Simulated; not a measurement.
Is this WSeS stable against decomposition?

Level of theory: DFT PBE, scalar-relativistic, plane waves, PAW. All cells share a 420 eV cutoff and Γ-centred k meshes spaced at most about 0.3 Å⁻¹ (2π included). No spin polarisation.

Energies over the elements count from the elements' standard structures at the same level, with no fitted energy shifts.

All energies are static (0 K, no zero-point motion). No dispersion correction is applied, so the spacing and binding between layers, chains or molecules are poorly described (WSeS P-3m1, WS2 P6_3/mmc, WSe2 P6_3/mmc). Spin–orbit coupling, which can matter for W, is left out. The reference forms of S and Se are held partly by dispersion forces, which this level lacks.

The competitors are the elements and 9 reference phases of this chemical system (from databases or known types, among them W2Se3S, W3Se2S4, WS, WS2, WS3, WSe, WSe2, WSe3), relaxed at the same level; other known phases may be missing.

The candidate was reached from: a cell proposed by chemical analogy.

```cif
data_structure
_symmetry_space_group_name_H-M 'P-3m1'
_symmetry_Int_Tables_number 164
_cell_length_a 3.2530
_cell_length_b 3.2530
_cell_length_c 15.0305
_cell_angle_alpha 90.000
_cell_angle_beta 90.000
_cell_angle_gamma 120.000
_cell_volume 137.74
loop_
_atom_site_label
_atom_site_type_symbol
_atom_site_symmetry_multiplicity
_atom_site_Wyckoff_symbol
_atom_site_fract_x
_atom_site_fract_y
_atom_site_fract_z
_atom_site_occupancy
W1 W 2 d 0.33333 0.66667 0.24123 1
Se1 Se 2 d 0.66667 0.33333 0.35518 1
S1 S 2 d 0.66667 0.33333 0.13899 1
```

**Question.** Where does it stand against these competitors?

**Answer.** Not stable. Its formation energy is -0.687 eV/atom. The lowest competing mixture at this composition is this:

| phase | space group | source | share of atoms | ΔE_f (eV/atom) |
| --- | --- | --- | --- | --- |
| WS2 | P6_3/mmc (No. 194) | Materials Project | 0.5000 | -0.833 |
| WSe2 | P6_3/mmc (No. 194) | COD | 0.5000 | -0.561 |

The mixture lies at -0.697 eV/atom, and the candidate lies 10 meV/atom above it. The same end was reached from a Materials Project cell. Such a margin is small enough for a metastable phase. Checks: no imaginary mode on a 3×3×1 q mesh.
